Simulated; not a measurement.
PbI$_{2}$:
```xyz
9
Lattice="4.4658 0.0000 0.0000 -2.2329 3.8675 0.0000 0.0000 0.0000 20.4279" Properties=species:S:1:pos:R:3 pbc="T T T"
Pb     0.0000     0.0000    13.6184
Pb     0.0000     2.5783     6.8000
Pb     0.0000     2.5783     0.0091
I      2.2329     1.2892     8.6642
I      2.2329     1.2892     1.8751
I      0.0000     2.5783    11.7536
I      0.0000     0.0000    18.5726
I      0.0000     0.0000     4.9348
I      2.2329     1.2892    15.4836
```

Relaxed with LDA.

**Question.** Give the Bader charges and basin volumes of the independent atoms, LDA (plane waves, PAW).

**Answer.** 

```
atom  Bader charge (e)  Bader volume (Å³)
----  ----------------  -----------------
Pb1              +0.84               26.5
Pb2              +0.84               26.5
Pb3              +0.84               26.5
I4               -0.42               45.6
I5               -0.42               45.3
I6               -0.42               45.5
I7               -0.42               45.5
I8               -0.42               45.3
I9               -0.42               45.6
```

Space group P3m1. The first step of the workflow began from a Materials Project structure, measured or hypothetical; the Crystallography Open Database files this formula in space group No. 156, but the cells were not matched. It is not the phase usual at ambient conditions (space group No. 164). Symmetry was held in the LDA relaxation; its stability against distortions is not shown here. A crystal of weakly bound layers computed without a dispersion correction: the cell and the soft elastic constants depend strongly on that. Spin–orbit coupling is left out wherever it is not named.

Potentials: the later of the program's two PAW sets.
